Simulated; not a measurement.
## Sn₄GeTe₂ and its competing phases

Level of theory: DFT PBE, scalar-relativistic, plane waves, PAW. All cells share a 420 eV cutoff and Γ-centred k meshes spaced about 0.3 Å⁻¹ or finer (0.25 for metals, 2π included). No spin polarisation.

The zero of energy is the elements' standard structures at the same level; no fitted shifts are applied. The references include grey tin.

These are static total energies at zero pressure. No dispersion correction is applied, so the spacing and binding between layers, chains or molecules are poorly described (Sn4GeTe2 R-3m). These runs have no spin–orbit coupling, which can matter for Te. The reference form of Te is held partly by dispersion forces, which this level lacks.

The competitors are the elements and 9 reference phases of this chemical system (from databases or known types, among them GeTe, Sn2Ge, Sn2GeTe3, Sn3Ge, Sn3Te, SnGe, SnGe2, SnTe), relaxed at the same level; other known phases may be missing.

The candidate was reached from: a cell proposed by chemical analogy.

```yaml
crystal:
  lattice:
    - [2.16310, 1.24887, 13.60492]
    - [-2.16310, 1.24887, 13.60492]
    - [0.00000, -2.49774, 13.60492]
  atoms:
    - { symbol: Sn, position: [0.70066, 0.70066, 0.70066] }
    - { symbol: Sn, position: [0.29934, 0.29934, 0.29934] }
    - { symbol: Sn, position: [0.42165, 0.42165, 0.42165] }
    - { symbol: Sn, position: [0.57835, 0.57835, 0.57835] }
    - { symbol: Ge, position: [0.00000, 0.00000, 0.00000] }
    - { symbol: Te, position: [0.87226, 0.87226, 0.87226] }
    - { symbol: Te, position: [0.12774, 0.12774, 0.12774] }
```

Q: Is it stable, and against what?

A: Not stable. Its formation energy is -0.059 eV/atom. The lowest competing mixture at this composition is this:

```tsv
phase	space group	source	share of atoms	ΔE_f (eV/atom)
Sn	-	element	0.2857	0.000
Ge	-	element	0.1429	-0.0032
SnTe	Fm-3m (No. 225)	Materials Project	0.5714	-0.288
```

The lowest database cell of Ge (-0.0032) lies slightly below the reference, hence the non-zero entry.

The mixture lies at -0.165 eV/atom, and the candidate lies 106 meV/atom above it. The candidate matches no cell in the subsets of the Crystallography Open Database and the Materials Project at hand. It is metastable at best. Phonons aren't part of this comparison.
